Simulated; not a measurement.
Nb$_{2}$C, first-principles data

Nb₂C:
```yaml
crystal:
  lattice:
    - [3.13764, 0.00000, 0.00000]
    - [-1.56882, 2.71727, 0.00000]
    - [0.00000, 0.00000, 4.98827]
  atoms:
    - { symbol: Nb, position: [0.66667, 0.33333, 0.75036] }
    - { symbol: Nb, position: [0.33333, 0.66667, 0.24964] }
    - { symbol: C, position: [0.00000, 0.00000, 0.00000] }
```

Space group P-3m1 (No. 164); conventional cell a = b = 3.138 Å, c = 4.988 Å, α = β = 90.00°, γ = 120.00°.

Method: the unnamed program at the PBE level (PAW). The cell and atoms are relaxed at this level. Other levels are named where they apply.

### Cell and energy

```
Quantity                                                       Value
-----------------------------------------------------  -------------
Volume per atom                                             14.18 Å³
Density                                                   7.72 g/cm³
Formation energy from the elements (no fitted shifts)  -0.50 eV/atom
```

### Electronic structure

```
Quantity                                                                                         Result
---------------------------------------------------------  --------------------------------------------
Electronic character                                                                  metallic (no gap)
Density of states at the Fermi level                       0.35 states/eV per atom (mean over ±0.08 eV)
Gap with spin–orbit coupling                                                            none (metallic)
Z2 indices of the occupied bands with spin–orbit coupling                                       1;(000)
```

### Mechanics

```
Quantity                                                                                                    Value
--------------------------------------------  -------------------------------------------------------------------
Bulk modulus (Birch–Murnaghan fit)                                                                        218 GPa
Pressure derivative B′                                                                                        4.3
Elastic constants (relaxed ions, GPa)         C11 = 404, C12 = 140, C13 = 119, C14 = -48.0, C33 = 406, C44 = 49.3
Mechanical stability                                                       stable (all eigenvalues of C positive)
Hill bulk and shear moduli                                                                       219 and 77.7 GPa
Young's modulus                                                                                           208 GPa
Poisson's ratio                                                                                              0.34
Debye temperature from the elastic constants                                                                438 K
```

### Phonons

```
Property                                       Result
-----------------------------  ----------------------
Highest zone-centre frequency                610 cm⁻¹
Zone-centre stability          no imaginary mode at Γ
```

### Charges

```
Quantity                    Result
-------------  -------------------
Bader charges  Nb +0.89, C -1.78 e
```

The first step of the workflow began from a Materials Project structure, measured or hypothetical; the Crystallography Open Database copy checked does not list it. Whether it is the stable phase at ambient conditions was not checked. The cell was relaxed with PBE under the symmetry of its start. The run is not spin-polarised. As this level gives no gap, shear constants depend on the k-mesh and smearing (Fermi–Dirac, 0.1 eV here). As this level gives no gap, phonon frequencies hold no LO–TO term and depend on the k-mesh and smearing (Fermi–Dirac, 0.1 eV here). The references are the lowest solids computed at this level, not always the standard phases. Scalar-relativistic: spin–orbit coupling is off unless named, which matters more the heavier the elements.

Potentials: the later of the program's two PAW sets.
